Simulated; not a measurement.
Input file for the unnamed code:

Unnamed-code input:
```yaml
crystal:
  lattice:
    - [0.0, 2.7629285248, 2.7629285248]
    - [2.7629285248, 0.0, 2.7629285248]
    - [2.7629285248, 2.7629285248, 0.0]
  atoms:
    - { symbol: Y, position: [0.5, 0.5, 0.5] }
    - { symbol: S, position: [0.0, 0.0, 0.0] }
kpoints:
  mp_grid: { grid: [13, 13, 13] }
  band_path:
    path:
      - [[0.0, 0.0, 0.0], [0.5, 0.0, 0.5], [0.625, 0.25, 0.625]]  # Γ-X-U
      - [[0.375, 0.375, 0.75], [0.0, 0.0, 0.0], [0.5, 0.5, 0.5], [0.5, 0.25, 0.75], [0.5, 0.0, 0.5]]  # K-Γ-L-W-X
    npoints: 18
hamiltonian:
  xc: r2scan
  pseudopotentials: { paw: { folder: ./paw }, kind: paw }
scf:
  n_extra_bands: 8
  convergence: { dr2_threshold: 0.0000000001 }
  occupations: { method: gaussian, width: 0.05 }
checkpoint: { write: metal.run }
output:
  forces: true
  stress: true
  eigenvalues: true
  cutoff_correction: 700 eV
  dos:
    e_range: [-15.0, 12.0]
    de: 0.05
    nscf_kmesh: { grid: [19, 19, 19] }
    projected: { site_lists: { cell: [S, Y] } }
```

Output (shortened):

```
Pseudopotentials: kind: paw
Pseudopotential: Y, paw, valence charge 11
Pseudopotential: S, paw, valence charge 6
Functional definition: r2SCAN
Crystal: 2 atoms, lattice volume = 42.183 Å³
Basis set: ecut = 500 eV, 1067 PW (Γ), exchange–correlation on 120×120×120 points (64 copies of the dense FFT grid, shifted against one another)
Bands: 17, of which v1, the nominal top of the filled ones, is band 9 counted from 1 (8 counted from 0)
Symmetry: 48 space group operations
Space group: Fm-3m (ITA 225), of the structure as read, at distance tolerance 3.5e-5 Å
k-points: 84 of 2197
PAW frozen core: Y, regenerated for the run's functional
PAW frozen core: S, regenerated for the run's functional
Initial density: superposition of atomic densities (chi_scale 0.1, normalization cell, long waves kept (reshape's long-wave potential 0.00 eV rms))
Initial wavefunctions: pseudopotential atomic-orbital guess
Eigensolver: davidson
Functional: x = r2scan, c = r2scan; τ floored in thin density (d = 2e-4 eV/Å³)
iter 1 solved again at ethr=1.10e-3 eV; its pass at ethr=3.10e-3 eV (dr2=1.87e-1 eV) is discarded
SCF iter   1: F=—  HF=-4769.979659 eV  |F-HF|=—  |Δ(HF+E_count)|=         —  Δρ=2.44e-2  dr2=1.90e-1  dr2_τ=1.99e-2  ethr=1.10e-3  ⟨swp⟩=1.0  Hψ=10861  notcnv=0
all-band conjugate gradients solve this SCF's bands
preconditioner: auto → none
SCF iter   2: F=—  HF=-4770.095551 eV  |F-HF|=—  |Δ(HF+E_count)|=   1.16e-1  Δρ=1.16e-2  dr2=4.42e-2  dr2_τ=7.05e-3  ethr=1.10e-3  ⟨swp⟩=4.0  Hψ=3210  notcnv=0
SCF iter   3: F=—  HF=-4770.106111 eV  |F-HF|=—  |Δ(HF+E_count)|=   1.06e-2  Δρ=5.83e-3  dr2=7.67e-3  dr2_τ=5.87e-4  ethr=2.60e-4  ⟨swp⟩=2.7  Hψ=2655  notcnv=0  defer=140
SCF iter   4: F=—  HF=-4770.109995 eV  |F-HF|=—  |Δ(HF+E_count)|=   3.88e-3  Δρ=3.36e-4  dr2=5.48e-5  dr2_τ=4.17e-5  ethr=4.51e-5  ⟨swp⟩=2.8  Hψ=2468  notcnv=0  defer=140
SCF iter   5: F=—  HF=-4770.109998 eV  |F-HF|=—  |Δ(HF+E_count)|=   3.48e-6  Δρ=7.39e-5  dr2=9.30e-7  dr2_τ=2.01e-7  ethr=3.22e-7  ⟨swp⟩=2.3  Hψ=1766  notcnv=0  defer=140
SCF iter   6: F=—  HF=-4770.110001 eV  |F-HF|=—  |Δ(HF+E_count)|=   2.76e-6  Δρ=1.37e-5  dr2=1.44e-7  dr2_τ=5.44e-9  ethr=5.47e-9  ⟨swp⟩=2.2  Hψ=1987  notcnv=0  defer=140
SCF iter   7: F=—  HF=-4770.110001 eV  |F-HF|=—  |Δ(HF+E_count)|=   9.15e-9  Δρ=2.36e-6  dr2=3.74e-9  dr2_τ=8.04e-11  ethr=8.49e-10  ⟨swp⟩=2.0  Hψ=1627  notcnv=0  defer=140
SCF iter   8: F=-4770.110001 eV  HF=-4770.110001 eV  |F-HF|=4.55e-12  |Δ(HF+E_count)|=  4.69e-10  Δρ=1.21e-7  dr2=7.99e-12  dr2_τ=1.70e-12  ethr=1.00e-12  ⟨swp⟩=6.4  Hψ=6464  notcnv=0
SCF 1 converged in 8 iterations: F = -4770.110001 eV  dr2 = 7.99e-12
NSCF: frozen V_eff on 110 k-points
NSCF: frozen V_eff on 220 k-points
SCF converged after 8 iterations
Free energy (F): -4770.110001 eV
Harris-Foulkes:  -4770.110001 eV  (|F-HF|=4.55e-12)
Internal energy: -4770.108689 eV  (E = F + TS)
E sigma→0 (E₀):  -4770.109345 eV
Entropy (-TS):   -0.001312 eV (-0.656 meV/atom)
Estimated correction to a cutoff of 700 eV: -0.002190 eV
Fermi energy:    12.526739 eV
--- Per-component energies (eV) ---
  E_band       = -91.249199
  E_kinetic    = 425.846356
  E_local      = -614.316722  (includes V_loc(G=0)·N_el)
  E_nonlocal   = 59.882518
  E_hartree    = 193.518624
  E_xc         = -260.764594
  E_vxc        = -322.827900  (∫ρ·V_xc dr)
  E_paw        = -3448.709313  (= ΣΔE_a)
  E_vpaw       = -43.554492  (= ΣTr[D̂ρ^β])
  E_aug_tail   = 0.000005  (compensation charges beyond the density's cutoff)
  E_vtau       = 16.683806  (kinetic-family band-sum trace: ∫τ·v_τ [+ j·A + Jᵃ·Aᵃ] dr)
  E_ewald      = -1125.301844
  E_core_change = -0.263719  (= ΣΔE_core)
  E_smearing   = -0.001312  (= −TS)
  E_closure    = 0.000000  (closes the sum)
  Σ components = -4770.110001   (vs F -4770.110001, Δ=0.00e0)
  [band-id]    e_kinetic+e_local+e_nonlocal+2·e_hartree+e_vxc+e_vpaw+e_augmentation_tail+e_vtau = -91.249180   (vs E_band -91.249199, Δ=1.83e-5)
--- Forces (eV/Å), atoms counted from 1 ---
  atom   1  Y      0.00000000     0.00000000     0.00000000
  atom   2  S      0.00000000     0.00000000     0.00000000
  max |Σ_I F_I| component: 0.0 eV/Å
--- Stress (GPa, compression-positive) ---
       -0.000125       0.000000       0.000000
        0.000000      -0.000125       0.000000
        0.000000       0.000000      -0.000125
  P = ⅓ Tr σ = -0.0001 GPa (-0.001 kbar)
  The stress holds the Pulay correction. Without it, at fixed plane waves, as pw.x and ABINIT print it: P = -0.0395 GPa
  The stress includes an estimate of the error left by incomplete SCF convergence (largest component 0.0000 GPa).
--- Band table (eV; the first three rows and the last of 84) ---
  k-point 0: bands = ["-32.7203", "-11.9992", "-11.9992", "-11.9992", "-3.5417", "8.5469", "8.5469", "8.5469", "12.2868", "12.2868", "12.2868", "13.1495", "13.1495", "14.0415", "19.6345", "24.8013", "24.8013"]
  k-point 1: bands = ["-32.7187", "-12.0247", "-12.0008", "-12.0008", "-3.4761", "8.2257", "8.3830", "8.3830", "12.3634", "12.4097", "12.4097", "13.4178", "13.4178", "14.3502", "19.9070", "24.3081", "24.5209"]
  k-point 2: bands = ["-32.7144", "-12.0941", "-12.0054", "-12.0054", "-3.2916", "7.4865", "7.9993", "7.9993", "12.5140", "12.7408", "12.7408", "14.1426", "14.1426", "15.1449", "20.5786", "23.3546", "23.6956"]
  k-point 83: bands = ["-32.6846", "-12.2261", "-12.1915", "-12.1334", "-2.6575", "6.4319", "6.7970", "6.8446", "12.9718", "13.6858", "15.4000", "16.0279", "16.2525", "19.8611", "20.4593", "20.9935", "21.4815"]
  band table: 17 of 17 bands, residual norms ≤ 1.0e-3 eV
```

Cost: about 30 core-seconds (a rough figure) on shared cores.

The workflow started from a Materials Project entry (that database holds measured and hypothetical structures alike); the Crystallography Open Database files this formula in space group No. 225, but the cells were not matched. Whether it is the stable phase at ambient conditions was not checked. Symmetry was held in the r²SCAN relaxation; whether a distortion lowers the energy is not shown. The run is not spin-polarised. With an odd number of electrons in the cell and no spin polarisation, the count alone makes it a metal. Scalar-relativistic: spin–orbit coupling is off unless named, which matters more the heavier the elements.

Potentials: the earlier of the program's two PAW sets. The files were generated under PBE; for other functionals the program regenerates the frozen cores, and for LDA and PBEsol the local potential too.

The unnamed code is a plane-wave DFT program.
